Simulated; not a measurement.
Crystals of one structure type (rock salt) and one family of elements, relaxed and computed with DFT-HSE06 with PAW potentials.

```json
[
 {"crystal": "NaF", "V (Å³/atom)": "12.47", "gap (eV)": "8.46"},
 {"crystal": "KF", "V (Å³/atom)": "19.35", "gap (eV)": "8.10"},
 {"crystal": "LiBr", "V (Å³/atom)": "20.50", "gap (eV)": "6.22"},
 {"crystal": "KCl", "V (Å³/atom)": "31.93", "gap (eV)": "6.41"},
 {"crystal": "NaI", "V (Å³/atom)": "34.15", "gap (eV)": "4.65"},
 {"crystal": "RbCl", "V (Å³/atom)": "36.91", "gap (eV)": "?"},
 {"crystal": "RbBr", "V (Å³/atom)": "42.42", "gap (eV)": "5.38"}
]
```

Q: Fit a straight line to E_g against V and predict the withheld value.

A: Least squares on the 6 shown rows: E_g = -0.112 × V + (9.539), with a scatter of 0.75. For RbCl this gives 5.41. The run itself gave 6.18, slightly further from the line than the scatter.

All cells were relaxed under the symmetry of their starts (and spin orders); stability against distortions was not tested throughout. Scalar-relativistic: spin–orbit coupling is off unless named, which matters more the heavier the elements.

Potentials: the later of the program's two PAW sets.
